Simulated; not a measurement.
## What holds solid C6H4F2 together

Theory: DFT PBE+D3(BJ), scalar-relativistic, plane waves, PAW.

Settings: cutoff 420 eV, Γ-centred mesh 4×4×4 on the computed 24-atom cell, Gaussian smearing of 0.02 eV; no spin polarisation.

Relaxed primitive cell: a = 5.87 Å, b = 6.32 Å, c = 7.03 Å, α = 90.00°, β = 101.01°, γ = 90.00°.

The relaxed cell holds 2 C6H4F2 at 128.1 Å³ each. Per molecule the crystal lies 0.5499 eV below the molecule frozen in its crystal shape, and that shape lies 0.0039 eV above the relaxed free molecule.

Q: Put the lattice energy together, estimate the enthalpy of sublimation and the cohesive energy density, and say what binds the crystal.

A: E_latt = −0.5499 + 0.0039 = -0.5460 eV = -52.7 kJ/mol: the molecule pays 0.7 % of its binding as strain. For rigid molecules with classical lattice modes the gas has 3 RT of translation and rotation plus RT of pV, the crystal 6 RT in its lattice modes, so ΔH_sub ≈ −E_latt − 2RT = 52.7 − 5.0 = 47.7 kJ/mol at 298 K (a solid that melts lower is measured colder, with a smaller RT term). The cohesive energy density is −E_latt per molar volume, 52.7 kJ/mol / 77.2 cm³/mol = 683 MPa, and its root, 26 MPa^½, is the solid's counterpart of a solubility parameter (the liquid's is smaller). The D3 term adds -0.521 eV between molecules, 95 % of the binding at this geometry: the functional alone binds little or not at all here. The share depends on the functional that the correction is paired with. The Kohn–Sham gap is 4.29 eV in the free molecule, 4.29 eV in the molecule frozen in its crystal shape and 3.95 eV on the crystal's mesh. From the frozen molecule to the crystal it shows a narrowing, by band width and the neighbours' field; the polarisation that lowers true ionisation gaps in solids isn't in these levels.

Quantum lattice modes, thermal expansion and changes of the internal vibrations are left out, each worth up to a few kJ/mol.

Cost: 3 runs of about 11 core-minutes in all, on Arm Neoverse V1 (shared hosts).